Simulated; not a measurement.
ReB$_{2}$ in space group P6_3/mmc (No. 194; Re on 2c, B on 4f) at seven volumes, PBE in a plane-wave PAW code, shape and atoms relaxed at each. One row is withheld.

| V (Å³/atom) | P (GPa) |
|---|---|
| 8.338 | 38.03 |
| 8.613 | 23.35 |
| 8.888 | 10.78 |
| 9.163 | 0.02 |
| 9.438 | -9.20 |
| 9.713 | -17.08 |
| 9.988 | ? |

Question: Fit the shown pressures and predict the withheld one.

Answer: P = (3/2)B₀(x^(7/2) − x^(5/2))[1 + (3/4)(B′ − 4)(x − 1)] with x = (V₀/V)^(2/3). Least squares on the six rows gives V₀ = 9.164 Å³/atom, B₀ = 331 GPa, B′ = 4.14. At V = 9.988, x = 0.9442 and P = -23.85 GPa. The run itself gave -23.82 GPa.

The workflow started from an entry of the Crystallography Open Database (COD). Its standing as an ambient phase is unchecked. The cell was relaxed with PBE under the symmetry of its start; whether a distortion lowers the energy is not shown. No spin polarisation was allowed. Scalar-relativistic: spin–orbit coupling is off unless named, which matters more the heavier the elements.

Potentials: the later of the program's two PAW sets.
